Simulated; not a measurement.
Nb (bcc (W type)), relaxed with PBE+D3(BJ) (plane waves, PAW): a = b = c = 3.267 Å, α = β = γ = 90.00°.

### Question
The same phase is relaxed and computed with LDA in the same code. What is the cell now?

### Answer
a = b = c = 3.248 Å, α = β = γ = 90.00°.

All cells were relaxed under the symmetry of their starts (and spin orders); stability against distortions was not tested throughout. Named crystals with no word on spin ran without spin polarisation. Scalar-relativistic: spin–orbit coupling is off unless named, which matters more the heavier the elements.

Potentials: the earlier of the program's two PAW sets. The files were generated under PBE; for other functionals the program regenerates the frozen cores, and for LDA and PBEsol the local potential too.

The program is a plane-wave DFT code.
